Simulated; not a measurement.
ZnInGaO₄ (ordered model: Zn and Ga, which mix on one site in the real crystal, fill separate layers here):
Space group R3m, hexagonal axes (No. 160); a = b = 3.356 Å, c = 26.114 Å, α = β = 90.00°, γ = 120.00°

```csv
atom,site,symmetry,x,y,z
Zn,3a,3m,0.0000,0.0000,0.2188
In,3a,3m,0.0000,0.0000,0.0031
Ga,3a,3m,0.0000,0.0000,0.7870
O,3a,3m,0.0000,0.0000,0.2953
O,3a,3m,0.0000,0.0000,0.7112
O,3a,3m,0.0000,0.0000,0.1210
O,3a,3m,0.0000,0.0000,0.8635
```
(The calculation used a cell of 7 atoms; values per cell refer to that cell.)

Relaxed at zero pressure with the unnamed program at the PBE level (PAW).

### Question
The volume is lowered by 9 % and shape and atoms relax at that volume. What pressure results, and how do the axes share the change?

### Answer
18.0 GPa; a -3.0 %, b -3.0 %, c -3.2 %; the energy rises by 56 meV/atom.

### Question
The gap sampled on the k-mesh is 1.11 eV before. And after?

### Answer
1.49 eV.

### Question
Give the new structure.

### Answer

Space group R3m, hexagonal axes (No. 160); a = b = 3.2545 Å, c = 25.2695 Å, α = β = 90.00°, γ = 120.00°

```json
[
 {"atom": "Zn", "site": "3a", "symmetry": "3m", "x": "0.0000", "y": "0.0000", "z": "0.2187"},
 {"atom": "In", "site": "3a", "symmetry": "3m", "x": "0.0000", "y": "0.0000", "z": "0.0027"},
 {"atom": "Ga", "site": "3a", "symmetry": "3m", "x": "0.0000", "y": "0.0000", "z": "0.7873"},
 {"atom": "O", "site": "3a", "symmetry": "3m", "x": "0.0000", "y": "0.0000", "z": "0.2947"},
 {"atom": "O", "site": "3a", "symmetry": "3m", "x": "0.0000", "y": "0.0000", "z": "0.7113"},
 {"atom": "O", "site": "3a", "symmetry": "3m", "x": "0.0000", "y": "0.0000", "z": "0.1210"},
 {"atom": "O", "site": "3a", "symmetry": "3m", "x": "0.0000", "y": "0.0000", "z": "0.8642"}
]
```

The phase is kept; no other phase was compared at this pressure.

The PBE relaxation kept the symmetry of its start. Scalar-relativistic: spin–orbit coupling is off unless named, which matters more the heavier the elements.

Potentials: the earlier of the program's two PAW sets.
